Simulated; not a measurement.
As$_{2}$Ru:
```cif
data_As4Ru2
_chemical_formula_sum 'Ru2 As4'
_space_group_name_H-M_alt 'Pnnm'
_space_group_IT_number 58
_space_group_name_Hall '-P 2 2n'
_cell_length_a 5.48282
_cell_length_b 6.23877
_cell_length_c 3.01016
_cell_angle_alpha 90.000
_cell_angle_beta 90.000
_cell_angle_gamma 90.000
loop_
_atom_site_label
_atom_site_type_symbol
_atom_site_symmetry_multiplicity
_atom_site_Wyckoff_symbol
_atom_site_fract_x
_atom_site_fract_y
_atom_site_fract_z
_atom_site_occupancy
Ru1 Ru 2 a 0.00000 0.00000 0.00000 1
As1 As 4 g 0.17095 0.36541 0.00000 1
```

Relaxed at zero pressure with DFT-PBE with PAW potentials.

Question: The volume is lowered by 3 % and shape and atoms relax at that volume. What pressure results, and how do the axes share the change?

Answer: 4.8 GPa; a -0.8 %, b -0.9 %, c -1.4 %; the energy rises by 8 meV/atom.

Question: Give the new structure.

Answer: 
Space group Pnnm (No. 58); a = 5.4397 Å, b = 6.1843 Å, c = 2.9689 Å, α = 90.00°, β = 90.00°, γ = 90.00°

| atom | site | symmetry | x | y | z |
|---|---|---|---|---|---|
| Ru | 2a | ..2/m | 0.0000 | 0.0000 | 0.0000 |
| As | 4g | ..m | 0.1699 | 0.3652 | 0.0000 |

The phase is kept; no other phase was compared at this pressure.

The workflow started from an entry of the Crystallography Open Database (COD). Its standing as an ambient phase is unchecked. The cell was relaxed with PBE under the symmetry of its start; whether a distortion lowers the energy is not shown. No spin polarisation was allowed.

Potentials: the later of the program's two PAW sets.
